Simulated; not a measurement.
Here is the system:

NdTlS₂:
```
NdTlS2
1.0
    2.07585     1.19849     7.41876
   -2.07585     1.19849     7.41876
    0.00000    -2.39698     7.41876
Nd Tl S
1 1 2
Direct
  0.00000   0.00000   0.00000
  0.50000   0.50000   0.50000
  0.73427   0.73427   0.73427
  0.26573   0.26573   0.26573
```
The run started spin-polarised and ended ferromagnetic.

This is the r²SCAN+D4-relaxed structure.

Problem. All from r²SCAN+D4 (plane waves, PAW), unless another level is named. Give the band gap.

Solution. 1.09 eV (indirect).

Problem. Give the valence-band maximum.

Solution. at T.

Problem. What about the conduction-band minimum?

Solution. at F (3 equivalent valleys).

Space group R-3m. The first step of the workflow began from a Materials Project structure, measured or hypothetical; the Crystallography Open Database copy checked does not list it. Its standing as an ambient phase is unchecked. The cell was relaxed with r²SCAN+D4 under the symmetry of its start; its stability against distortions is not shown here. The final state is ferromagnetic, the only order run, not a proven ground state. The cell computed holds one magnetic atom, so no antiferromagnetic order was within reach. Caveat: open 4f shells can settle in a state that is not the lowest. Other orbital occupations within this spin state were not tried. No Hubbard U is applied. Point labels and valley counts follow the cell and symmetry of the run, lower than the named group. Scalar-relativistic: spin–orbit coupling is off unless named, which matters more the heavier the elements.

Potentials: the later of the program's two PAW sets.
